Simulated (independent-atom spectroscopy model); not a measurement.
# X-ray reflectivity of Bi₂Se₃ / ZnO / Hf / Sn / SiO₂

Model calculation of the specular X-ray reflectivity by Parratt recursion with Névot-Croce roughness and Henke factors; no beam divergence or background; θ is the grazing angle of incidence, not 2θ. Photon energy 17479.3 eV; layers from the top.

| layer | density (g/cm³) | thickness (nm) | roughness of its top (nm) |
| --- | --- | --- | --- |
| Bi₂Se₃ | 6.33 | 2.94 | 0.56 |
| ZnO | 5.49 | 12 | 0.71 |
| Hf | 11.48 | 11 | 0.98 |
| Sn | 6.62 | 21.8 | 0.92 |
| SiO₂ | 2.2 | substrate | 0.96 |

(θ (°), log₁₀ R): (0.060, -0.03), (0.070, -0.04), (0.080, -0.05), (0.090, -0.05), (0.100, -0.06), (0.110, -0.07), (0.120, -0.09), (0.130, -0.10), (0.140, -0.13), (0.150, -0.16), (0.160, -0.24), (0.170, -0.46), (0.180, -0.84), (0.190, -0.59), (0.200, -0.49), (0.210, -0.60), (0.220, -0.75), (0.230, -1.05), (0.240, -1.79), (0.250, -2.49), (0.260, -2.37), (0.270, -2.66), (0.280, -2.24), (0.290, -2.25), (0.300, -2.35), (0.310, -1.94), (0.320, -1.75), (0.330, -1.86), (0.340, -2.28), (0.350, -2.94), (0.360, -3.49), (0.370, -5.39), (0.380, -3.05), (0.390, -2.60), (0.400, -2.60), (0.410, -2.97), (0.420, -3.31), (0.430, -2.97), (0.440, -2.88), (0.450, -3.03)

The reflectivity stays below one half from 0.17° on. Away from its ends the grid shows 6 minima deeper than 0.02 in log₁₀ R, and log₁₀ R is -3.0 at 0.45°.
